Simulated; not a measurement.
TlCl (CsCl type)

```yaml
crystal:
  lattice:
    - [3.90006, 0.00000, 0.00000]
    - [0.00000, 3.90006, 0.00000]
    - [0.00000, 0.00000, 3.90006]
  atoms:
    - { symbol: Tl, position: [0.00000, 0.00000, 0.00000] }
    - { symbol: Cl, position: [0.50000, 0.50000, 0.50000] }
```

The atoms are displaced by Q × the pattern below (from a DFPT mode at Γ, largest move 1; Q in Å), at fixed cell. It is one choice among 3 degenerate patterns.

| atom | x | y | z |
|---|---|---|---|
| Tl1 | 0.000 | 0.000 | 0.173 |
| Cl2 | 0.000 | 0.000 | -1.000 |

Level of theory: PBE (plane waves to 420 eV, PAW, scalar-relativistic). k mesh 9×9×9 (Γ-centred), Fermi-Dirac smearing 0.05 eV. The energy includes the smearing's −TS. Spin-orbit coupling is left out, though Tl is heavy. TlCl was relaxed with its symmetry unable to fall. ΔE is measured from the undisplaced structure.

```
Q (Å)    ΔE (meV/cell)
-------  -------------
-0.2800       withheld
-0.2333            3.6
-0.1867            1.8
-0.1400            0.8
-0.0933            0.3
-0.0467            0.1
0.0000             0.0
0.0467             0.1
0.0933             0.3
0.1400             0.8
0.1867             1.8
0.2333             3.6
0.2800        withheld
```

Fit an even polynomial form (powers 2, 4) to the given rows and predict ΔE at Q = -0.2800.

Least squares on the 11 given rows: ΔE = (26.81)·Q² + (721.1)·Q⁴, in meV/cell with Q in Å; root-mean-square residual 0.02 meV/cell. At -0.2800 the fit gives 6.5 meV/cell; the calculation gives 6.5 meV/cell, the same to the digits shown. The quadratic term alone would give 2.1 meV/cell.

(A displaced cell: forces are minus the slopes of the energy, force constants its curvatures, and phonons follow from these.)
